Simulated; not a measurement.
(100) slab cut from the bulk of Li$_{3}$Pb, 15 Å of vacuum:

```xyz
14
Lattice="4.7388 0.0000 0.0000 0.0000 4.7388 0.0000 0.0000 0.0000 25.0525" Properties=species:S:1:pos:R:3 pbc="T T T"
Li    2.3694    0.0000    7.5000
Li    0.0000    2.3694    7.5000
Li    0.0000    0.0000    9.1754
Pb    2.3694    2.3694    9.1754
Li    0.0000    2.3694   10.8508
Li    2.3694    0.0000   10.8508
Li    2.3694    2.3694   12.5262
Pb    0.0000    0.0000   12.5262
Li    2.3694    0.0000   14.2017
Li    0.0000    2.3694   14.2017
Li    0.0000    0.0000   15.8771
Pb    2.3694    2.3694   15.8771
Li    0.0000    2.3694   17.5525
Li    2.3694    0.0000   17.5525
```

All numbers below come from DFT PBE, scalar-relativistic, plane waves, PAW. Settings: cutoff 420 eV, Γ-centred mesh 7×7×1 on the computed 14-atom cell, Gaussian smearing of 0.10 eV; no spin polarisation. A dipole correction removes the field between periodic images along c.

This base run converges in 8 iterations with a largest force of 0.590 eV/Å and a work function of 2.80 eV on the top face.

Settings are then changed, some of them on purpose to poor values; changes count from the base run. The slab isn't stoichiometric, so no surface energy is given.

(1) What happens with field of -0.3 V/Å along c?

(2) What happens with vacuum of 22 Å?

(3) What happens with k mesh 3×3×1?

(4) What happens with occupations cold 0.2 eV?

(5) What happens with occupations fermi-dirac 0.025 eV?

Settings at which electrons spill into the vacuum are left out.

Spin-orbit coupling is left out, which matters for the bands of heavy elements.

Results:

(1) It converges in 14 iterations; ΔE at zero smearing (meV/atom) -5.5, largest force (eV/Å) 0.598.

(2) It converges in 8 iterations; ΔE at zero smearing (meV/atom) 0.0, Δφ top (eV) 0.00, largest force (eV/Å) 0.590.

(3) It converges in 9 iterations; ΔE at zero smearing (meV/atom) +14.5, Δφ top (eV) -0.21, largest force (eV/Å) 0.420.

(4) It converges in 8 iterations; ΔE at zero smearing (meV/atom) +0.3, Δφ top (eV) 0.00, largest force (eV/Å) 0.574.

(5) It converges in 8 iterations; ΔE at zero smearing (meV/atom) +0.1, Δφ top (eV) 0.00, largest force (eV/Å) 0.593.

Wall times: PBE cell relaxation (4 atoms), 9.3 s; PBE single point (8 runs, 2 to 14 atoms), 1.8 to 33 s each. They ran on 2 threads of Arm Neoverse V1. Launch command: `dft run input.yaml --threads 2 --pin off --max-ram 5632MiB --backend cpu --events-out ev --progress --plain --runs-dir out`. This isn't a like-for-like benchmark. The hosts were shared, and the program was a development build.
